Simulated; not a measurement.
**Energy ranking of FeBr4 structures**

All numbers below come from DFT PBE, scalar-relativistic, plane waves, PAW. Settings: cutoff 420 eV, Γ-centred meshes spaced at most about 0.3 Å⁻¹, and about 0.25 Å⁻¹ or finer for metals (2π included), Gaussian smearing. Spin is collinear in cells that carry moments; the others ran without spin or lost their moments.

The zero of energy is the elements' standard structures at the same level; no fitted shifts are applied. The references include crystalline Br.

Temperature and zero-point effects are left out. Larger cells and other orderings weren't all tried, so the list isn't exhaustive. For metals, differences of a few meV/atom aren't resolved. No dispersion correction is applied, so the spacing and binding between layers, chains or molecules are poorly described (F-43m at 58.9 Å³/atom, Fd-3m, P-43m, I-43m, Cmmm and others), and this can change margins and order among such cells. Kohn–Sham gaps at this level usually fall short of measured ones. In such compounds of Fe a zero gap at this level may well be an artefact, since no Hubbard U is applied. The reference form of Br is held partly by dispersion forces, which this level lacks. The magnetic state reached may not be the lowest.

Invented guesses were relaxed alike, and ends that match in structure, energy and magnetic state were merged. ΔE counts from the first row. Coordination counts Br atoms around Fe (those within 1.25 times the shortest such distance or 1.15 times the sum of covalent radii). The ends were matched against large subsets of the Crystallography Open Database and the Materials Project, so a missing match doesn't prove that a structure is unreported.

| # | reached from | type and space group | atoms | Å³/atom | coordination | ΔE (meV/atom) | gap on mesh (eV) | moments | in databases |
| --- | --- | --- | --- | --- | --- | --- | --- | --- | --- |
| 1 | random cell | F-43m (No. 216) | 5 | 58.9 | Fe 4 | 0 | 0.00 | parallel, 3.1 μB | no match |
| 2 | Ba4Rh type (Fd-3m) | Fd-3m (No. 227) | 10 | 39.4 | Fe 4 | 3 | 0.00 | parallel, 3.1 μB | no match |
| 3 | SnI4 type (P-43m) | P-43m (No. 215) | 5 | 38.7 | Fe 4 | 6 | 0.00 | parallel, 3.1 μB | no match |
| 4 | a cell proposed by chemical analogy | I-43m (No. 217) | 5 | 44.7 | Fe 4 | 10 | 0.00 | parallel, 3.1 μB | no match |
| 5 | OsCl4 type (Cmmm) | Cmmm (No. 65) | 5 | 30.8 | Fe 6 | 58 | 0.11 | parallel, 1.7 μB | no match |
| 6 | random cell | F-43m (No. 216) | 5 | 62.5 | Fe 4 | 145 | 0.32 | none | no match |

The first two are tied within the noise. The first: Space group F-43m (No. 216), cubic, a = 10.562 Å. Fe is surrounded by 4 Br at 2.28 Å; Br is surrounded by 1 Fe at 2.28 Å. Its energy over the elements is −0.33 eV/atom. Whether it is stable depends on the other phases of the system, which aren't compared here. An observed structure of this formula, if there is one, may be missing.

```yaml
crystal:
  lattice:
    - [0.00000, 5.28111, 5.28111]
    - [5.28111, 0.00000, 5.28111]
    - [5.28111, 5.28111, 0.00000]
  atoms:
    - { symbol: Fe, position: [0.75000, 0.75000, 0.75000] }
    - { symbol: Br, position: [0.37587, 0.87471, 0.87471] }
    - { symbol: Br, position: [0.87471, 0.37587, 0.87471] }
    - { symbol: Br, position: [0.87471, 0.87471, 0.37587] }
    - { symbol: Br, position: [0.87471, 0.87471, 0.87471] }
```

The second: Space group Fd-3m (No. 227), cubic, a = 11.638 Å. Fe is surrounded by 4 Br at 2.28 Å; Br has 1 Fe at 2.28 Å. Counting Br atoms around Fe, the first and the second both have Fe 4. Cells relaxed within their symmetry can be saddle points.

```
Fe Br
1.0
     0.00000    5.81901    5.81901
     5.81901    0.00000    5.81901
     5.81901    5.81901    0.00000
Fe Br
2 8
Cartesian
  0.0000 0.0000 0.0000
  2.9095 2.9095 2.9095
  4.2267 4.2267 4.2267
  7.4113 7.4113 4.2267
  7.4113 4.2267 7.4113
  7.1362 7.1362 10.3208
  10.3208 10.3208 10.3208
  4.2267 7.4113 7.4113
  7.1362 10.3208 7.1362
  10.3208 7.1362 7.1362
```

Some candidate types were left out of the draw beforehand, so a known form may be missing.
